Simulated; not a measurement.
Given:

MgSe (rock salt, space group No. 225), a = 5.508 Å, b = 5.508 Å, c = 5.508 Å, α = 90.00°, β = 90.00°, γ = 90.00°; the cell used has 2 atoms.

This is the PBE-relaxed structure.

### Question
All from PBE (plane waves, PAW), unless another level is named. Give the electron effective mass.

### Answer
0.24, 0.24, 0.48 mₑ (principal values).

### Question
And the smallest direct gap on the standard path?

### Answer
2.40 eV.

### Question
What about the band gap?

### Answer
1.77 eV (indirect).

### Question
Predict the weight of the conduction-edge state by species (Voronoi cells).

### Answer
Mg 74 %, Se 26 %.

### Question
Predict the valence-band maximum.

### Answer
at Γ.

Space group Fm-3m (rock salt). The cell was relaxed with PBE under the symmetry of its start. Scalar-relativistic: spin–orbit coupling is off unless named, which matters more the heavier the elements.

Potentials: the later of the program's two PAW sets.
